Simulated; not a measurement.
Input and command of a calculation (plane waves; scalar-relativistic PAW potentials unless the input names others):

```yaml
crystal:
  lattice:
    - [3.43176578, 0.0, 0.0]
    - [0.0, 3.43176578, 0.0]
    - [0.0, 0.0, 2.30759229]
  atoms:
    - { symbol: Li, position: [0.0, 0.5, 0.5] }
    - { symbol: Li, position: [0.5, 0.0, 0.5] }
    - { symbol: Mg, position: [0.0, 0.0, 0.0] }
basis:
  ecutwfc: 420
kpoints:
  mp_grid: { grid: [10, 10, 14] }
hamiltonian:
  xc: pbe
scf:
  occupations: { method: gaussian, width: 0.1 }
  max_iter: 60
output:
  forces: true
  eigenvalues: true
  stress: true
```

```bash
dft run input.yaml --threads 1 --pin off --max-ram 2560MiB --backend cpu --events-out ev --progress --plain --runs-dir out
```

Abridged log:
```
Pseudopotentials: kind: paw
Pseudopotential: Li, paw, valence charge 3, recommended cutoff 420 eV (normal)
Pseudopotential: Mg, paw, valence charge 10, recommended cutoff 420 eV (normal)
Functional definition: PBE
Crystal: 3 atoms, lattice volume = 27.177 Å³
Basis set: ecut = 420 eV, 507 PW (Γ), exchange–correlation on 48×48×32 points (8 copies of the dense FFT grid, shifted against one another)
Bands: 12, of which v1, the nominal top of the filled ones, is band 8 counted from 1 (7 counted from 0)
Symmetry: 16 space group operations
Space group: P4/mmm (ITA 123), of the structure as read, at distance tolerance 3.0e-5 Å
k-points: 168 of 1400
Initial density: superposition of atomic densities (neutral atoms: chi_scale 0, normalization atom), corrected by the library's trained network
Initial wavefunctions: pseudopotential atomic-orbital guess
Functional: x = pbe(κ = 0.804, μ = 0.21951497), c = pbe(β = 0.06672455)
SCF iter   1: F=—  HF=-2325.624104 eV  |F-HF|=—  |Δ(HF+E_count)|=         —  Δρ=6.06e-3  dr2=1.03e-2  ethr=1.77e-3  ⟨swp⟩=5.0  Hψ=11536  notcnv=0
SCF iter   2: F=—  HF=-2325.621987 eV  |F-HF|=—  |Δ(HF+E_count)|=   2.12e-3  Δρ=3.96e-3  dr2=4.62e-3  ethr=6.42e-5  ⟨swp⟩=1.0  Hψ=3367  notcnv=0
SCF iter   3: F=—  HF=-2325.620464 eV  |F-HF|=—  |Δ(HF+E_count)|=   1.52e-3  Δρ=4.42e-4  dr2=1.54e-5  ethr=2.89e-5  ⟨swp⟩=2.4  Hψ=2729  notcnv=0
SCF iter   4: F=—  HF=-2325.620496 eV  |F-HF|=—  |Δ(HF+E_count)|=   3.14e-5  Δρ=2.45e-4  dr2=7.29e-6  ethr=9.64e-8  ⟨swp⟩=2.0  Hψ=3389  notcnv=0
SCF iter   5: F=—  HF=-2325.620487 eV  |F-HF|=—  |Δ(HF+E_count)|=   8.63e-6  Δρ=4.25e-5  dr2=1.87e-7  ethr=4.55e-8  ⟨swp⟩=2.0  Hψ=3362  notcnv=0
SCF iter   6: F=-2325.620487 eV  HF=-2325.620487 eV  |F-HF|=6.28e-9  |Δ(HF+E_count)|=   2.60e-7  Δρ=6.04e-6  dr2=1.32e-8  ethr=6.25e-10  ⟨swp⟩=5.2  Hψ=9432  notcnv=0
SCF 1 converged in 6 iterations: F = -2325.620487 eV  dr2 = 1.32e-8
SCF converged after 6 iterations
Free energy (F): -2325.620487 eV
Harris-Foulkes:  -2325.620487 eV  (|F-HF|=6.28e-9)
Internal energy: -2325.614534 eV  (E = F + TS)
E sigma→0 (E₀):  -2325.617511 eV
Entropy (-TS):   -0.005953 eV (-1.984 meV/atom)
Fermi energy:    9.332497 eV
--- Forces (eV/Å), atoms counted from 1 ---
  atom   1  Li     0.00000000     0.00000000     0.00000000
  atom   2  Li     0.00000000     0.00000000     0.00000000
  atom   3  Mg     0.00000000     0.00000000     0.00000000
--- Stress (GPa, compression-positive) ---
       79.327044       0.000000       0.000000
        0.000000      79.327044       0.000000
        0.000000       0.000000     133.196577
  P = ⅓ Tr σ = 97.2836 GPa (972.836 kbar)
```

**Question.** The run was meant for a cell not far from equilibrium. What should be changed?

**Answer.** The fault is a lattice far too small (lattice vectors times 0.700). Setting it back cures it. The run converged all the same, with an energy at zero smearing 2.3 eV/atom above the reference's, pressure 97.28 GPa, largest force 0.000 eV/Å, no gap on the mesh, so convergence alone doesn't show that an input is right. A reference run of the cell with lattice vectors 4.9025 0.0000 0.0000; 0.0000 4.9025 0.0000; 0.0000 0.0000 3.2966 Å and the atoms in their places converged, and the end of its own relaxation has pressure 0.00 GPa, largest force 0.000 eV/Å, no gap on the mesh.

Time: 2.7 s on 1 thread of Arm Neoverse V2, on a shared host, peak memory 0.31 GiB.